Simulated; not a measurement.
Ga$_{3}$Mo:
Space group I4/mmm (No. 139); a = b = 3.744 Å, c = 8.442 Å, α = β = γ = 90.00°

```
atom  site  symmetry       x       y       z
----  ----  --------  ------  ------  ------
Ga      2b     4/mmm  0.0000  0.0000  0.5000
Ga      4d      -4m2  0.0000  0.5000  0.2500
Mo      2a     4/mmm  0.0000  0.0000  0.0000
```
(The calculation used a cell of 4 atoms; values per cell refer to that cell.)

Relaxed with PBEsol.

Decompose the optical modes at the zone centre into irreducible representations, and say which are infrared and Raman allowed.

Point group 4/mmm: Γ_opt = 2A2u + B1g + Eg + 2Eu. Infrared: A2u, Eu. Raman: B1g, Eg.

Assign frequencies (DFPT, plane-wave PAW PBEsol).

A2u 112, Eu 121, B1g 151, Eg 210, A2u 214, Eu 225 cm⁻¹.

Subscripts of B labels follow the axes of the standard setting.

The cell is a constructed one: a structure type filled with these elements; neither database checked (COD, Materials Project) lists it. Its standing as an ambient phase is unchecked. The PBEsol relaxation kept the symmetry of its start; its stability against distortions is not shown here. No spin polarisation was allowed. As this level gives no gap, phonon frequencies hold no LO–TO term and depend on the k-mesh and smearing (Fermi–Dirac, 0.1 eV here). Axis ratios of metals converge slowly with the k-mesh, so a and c are less sure than the volume.

Potentials: the earlier of the program's two PAW sets. The files were generated under PBE; for other functionals the program regenerates the frozen cores, and for LDA and PBEsol the local potential too.
